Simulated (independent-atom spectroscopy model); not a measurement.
Simulated: angle-resolved photoelectron peak ratio of a uniform film on a substrate, with effective attenuation lengths from TPP-2M inelastic mean free paths (nominal band gaps) corrected for elastic scattering by the single-scattering albedo, Dirac-Hartree-Slater cross sections, magic-angle geometry in the dipole approximation. Angles are from the surface normal. Film AlAs (3.6 g/cm³) on SrTiO₃ (5.12 g/cm³), photon energy 9251.7 eV, peaks As 2s (film) and Ti 1s (substrate).

Attenuation lengths: 12.0 nm for the film peak in the film, 7.15 nm for the substrate peak in the film and 5.83 nm in the substrate.

Q: The model is R = R∞·[1 − exp(−d/(L_f cos θ))]/exp(−d/(L_s cos θ)), with L_f and L_s the lengths of the film and substrate peaks in the film, and R∞ = 0.7014 the ratio of the two bulk signals. How thick is the film?

| emission angle (°) | film/substrate ratio |
| --- | --- |
| 0 | 0.126 |
| 10 | 0.128 |
| 20 | 0.135 |
| 30 | 0.149 |
| 40 | 0.173 |
| 45 | 0.191 |
| 50 | 0.216 |
| 55 | 0.250 |

A: d = 1.8 nm. At normal emission 1 − exp(−d/L_f) = 0.139 and exp(−d/L_s) = 0.777, which gives R ≈ 0.126.
